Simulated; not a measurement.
CaZrN2:
```yaml
crystal:
  lattice:
    - [1.64299, 0.94858, 5.55581]
    - [-1.64299, 0.94858, 5.55581]
    - [0.00000, -1.89716, 5.55581]
  atoms:
    - { symbol: Ca, position: [0.00000, 0.00000, 0.00000] }
    - { symbol: Zr, position: [0.50000, 0.50000, 0.50000] }
    - { symbol: N, position: [0.23853, 0.23853, 0.23853] }
    - { symbol: N, position: [0.76147, 0.76147, 0.76147] }
```

x, y and z are the axes in which the lattice vectors are written.

### Question
Give the high-frequency dielectric tensor and the Born effective charge tensors of the independent atoms from DFPT, PBEsol (plane waves, PAW).

### Answer

ε∞:
```
11.5  0.00  0.00
0.00  11.5  0.00
0.00  0.00  9.27
```
Z* of atom 1 (Ca), rows: field, columns: displacement, in e:
```
2.38  0.00  0.00
0.00  2.38  0.00
0.00  0.00  3.64
```
Z* of atom 2 (Zr), rows: field, columns: displacement, in e:
```
6.64  0.00  0.00
0.00  6.64  0.00
0.00  0.00  3.63
```
Z* of atom 3 (N), rows: field, columns: displacement, in e:
```
-4.51   0.00   0.00
 0.00  -4.51   0.00
 0.00   0.00  -3.64
```

Space group R-3m. The workflow started from a Materials Project entry (that database holds measured and hypothetical structures alike); the Crystallography Open Database copy checked does not list it. Whether it is the stable phase at ambient conditions was not checked. The cell was relaxed with PBEsol under the symmetry of its start; of distortions, only those at the zone centre were tested. The run is not spin-polarised. Spin–orbit coupling is left out wherever it is not named.

Potentials: the later of the program's two PAW sets.
